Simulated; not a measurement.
Fixed-spin-moment curve of ThRh3 (Pm-3m)

The geometry is a structure as deposited in COD, held fixed and not relaxed.

Functional, mesh and filling: LDA, 7×7×7 k mesh, Fermi–Dirac smearing of 0.05 eV. PAW means the program on its default frozen-core files; LAPW is all-electron LAPW. Site moments are integrated in spheres about the atoms, whose radii differ between the methods.

The first input and its command:

```yaml
crystal:
  lattice:
    - [4.139, 0.0, 0.0]
    - [0.0, 4.139, 0.0]
    - [0.0, 0.0, 4.139]
  atoms:
    - { symbol: Th, position: [0.0, 0.0, 0.0] }
    - { symbol: Rh, position: [0.0, 0.5, 0.5], spin: 1.0 }
    - { symbol: Rh, position: [0.5, 0.0, 0.5], spin: 1.0 }
    - { symbol: Rh, position: [0.5, 0.5, 0.0], spin: 1.0 }
magnetization:
  spin_polarized: true
kpoints:
  mp_grid: { grid: [7, 7, 7] }
scf:
  occupations: { method: fermi_dirac, width: 0.05 }
  lower_state_search: "off"
hamiltonian:
  xc: lda
  pseudopotentials: { kind: paw }
output:
  forces: true
  stress: true
  eigenvalues: true
  populations: true
  dos: { projected: true, de: 0.1, e_range: [-8, 5] }
  write_density: true
  write_potential: true
  elf: true
  volumetric_format: npy
```

Command: `dft run input.yaml --threads 2 --pin off --max-ram 6144MiB --backend cpu --events-out ev --progress --plain --runs-dir out`

The input for «total moment held at 3.6 μB» by PAW differs from it in these lines, output keys apart:

```diff
-    - { symbol: Rh, position: [0.0, 0.5, 0.5], spin: 1.0 }
-    - { symbol: Rh, position: [0.5, 0.0, 0.5], spin: 1.0 }
-    - { symbol: Rh, position: [0.5, 0.5, 0.0], spin: 1.0 }
+    - { symbol: Rh, position: [0.0, 0.5, 0.5], spin: 1.2 }
+    - { symbol: Rh, position: [0.5, 0.0, 0.5], spin: 1.2 }
+    - { symbol: Rh, position: [0.5, 0.5, 0.0], spin: 1.2 }
+  initial_magnetization: 3.6
+  spin_locking: { lock_magnetization: hard }
```

The input for «total moment held at 1.5 μB» by LAPW differs from it in these lines, output keys apart:

```diff
-    - { symbol: Rh, position: [0.0, 0.5, 0.5], spin: 1.0 }
-    - { symbol: Rh, position: [0.5, 0.0, 0.5], spin: 1.0 }
-    - { symbol: Rh, position: [0.5, 0.5, 0.0], spin: 1.0 }
+    - { symbol: Rh, position: [0.0, 0.5, 0.5], spin: 0.5 }
+    - { symbol: Rh, position: [0.5, 0.0, 0.5], spin: 0.5 }
+    - { symbol: Rh, position: [0.5, 0.5, 0.0], spin: 0.5 }
+  initial_magnetization: 1.5
+  spin_locking: { lock_magnetization: hard }
-  pseudopotentials: { kind: paw }
+  pseudopotentials: { kind: all_electron, lapw: { basis_error: 0.001 } }
```

Each run fixes M = N↑ − N↓ with two Fermi levels; the holding field B = (E_F↑ − E_F↓)/2μB is the slope of the free energy against M over μB. Energies count from each method's free run. The held moment starts spread evenly over Rh2, Rh3, Rh4.

**Question.** Does the cell keep a net moment when the moments are free, and how does its energy change with a held moment?

**Answer.** The free run has no net moment (M = 0.00 μB). 
```
M (μB/cell)  ΔF PAW (meV/cell)  ΔF LAPW (meV/cell)  B, PAW (T)  largest site moment, PAW (μB)  pressure, PAW (GPa)
       0.00                0.0                 0.0           –                           0.00                -12.7
       0.15               +3.0                   –        +692                           0.04                -12.7
       0.45              +26.0                   –       +1866                           0.13                -12.6
       0.90              +90.5                   –       +3017                           0.27                -12.3
       1.50             +215.5              +215.8       +4173                           0.45                -11.7
       2.40             +511.2                   –       +7738                           0.71                -10.2
       3.60            +1896.2                   –      +26651                           0.98                 -5.4
```

**Question.** Check μB·B = dF/dM between M = 2.40 and 3.60 μB with the PAW numbers.

**Answer.** ΔF/ΔM = +1385.0 meV / 1.20 = +1154.1 meV per μB, which is +19939 T with μB = 0.05788 meV/T. The mean of the two holding fields is +17195 T. The slope equals the mean of B over the step, so the two agree where B(M) is nearly straight between its ends; here they part, since B(M) bends or the state changes within the step.

Separate runs put a uniform field on the spins (g = 2):

```tsv
field (T)	M PAW (μB/cell)	M LAPW (μB/cell)
500	0.109	0.109
1000	0.217	0.216
```

The PAW files were made with PBE; the program remakes their cores once for the run's functional and then keeps them frozen. The runs typed with the search for lower states off end where their start leads. Spin–orbit coupling is left out although heavy atoms are present. These are results for the start and cell typed. The real compound can order otherwise, in a larger cell, or not at all, since semilocal functionals at zero temperature often overstate magnetism.

Cost: 16 timed runs behind this (inputs of 4 atoms) needed 1.9 to 40 s of wall time each (median 4.1 s), on 2 threads of Arm Neoverse V2. The hosts were shared, so the times are rough. The program was a development build.
